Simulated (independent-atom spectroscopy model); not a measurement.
## X-ray reflectivity of InSb / Ga₂O₃ / Fe / Pt / Si

Calculated: specular X-ray reflectivity by Parratt recursion with Névot-Croce roughness and Henke factors; no beam divergence or background; θ is the grazing angle of incidence, not 2θ. Photon energy 8047.8 eV; layers from the top.

| layer | density (g/cm³) | thickness (nm) | roughness of its top (nm) |
| --- | --- | --- | --- |
| InSb | 5.16 | 47.8 | 0.49 |
| Ga₂O₃ | 5.23 | 50 | 0.19 |
| Fe | 7.4 | 2.77 | 0.41 |
| Pt | 21.28 | 3.53 | 0.82 |
| Si | 2.33 | substrate | 0.75 |

(θ (°), log₁₀ R): (0.060, -0.02), (0.070, -0.02), (0.080, -0.03), (0.090, -0.03), (0.100, -0.03), (0.110, -0.04), (0.120, -0.04), (0.130, -0.04), (0.140, -0.05), (0.150, -0.05), (0.160, -0.06), (0.170, -0.06), (0.180, -0.07), (0.190, -0.07), (0.200, -0.08), (0.210, -0.09), (0.220, -0.10), (0.230, -0.11), (0.240, -0.12), (0.250, -0.13), (0.260, -0.15), (0.270, -0.17), (0.280, -0.21), (0.290, -0.26), (0.300, -0.35), (0.310, -0.47), (0.320, -0.65), (0.330, -0.80), (0.340, -0.76), (0.350, -1.09), (0.360, -0.90), (0.370, -1.17), (0.380, -1.28), (0.390, -0.91), (0.400, -2.13), (0.410, -1.08), (0.420, -1.03), (0.430, -3.01), (0.440, -1.08), (0.450, -1.06), (0.460, -2.37), (0.470, -1.20), (0.480, -1.01), (0.490, -1.62), (0.500, -1.46), (0.510, -1.05), (0.520, -1.35), (0.530, -1.85), (0.540, -1.16), (0.550, -1.14), (0.560, -1.67), (0.570, -1.51), (0.580, -1.18), (0.590, -1.39), (0.600, -1.86), (0.610, -1.36), (0.620, -1.24), (0.630, -1.59), (0.640, -1.82), (0.650, -1.40)

The reflectivity stays below one half from 0.3° on. Away from its ends the grid shows 11 minima deeper than 0.02 in log₁₀ R, and log₁₀ R is -1.4 at 0.65°.
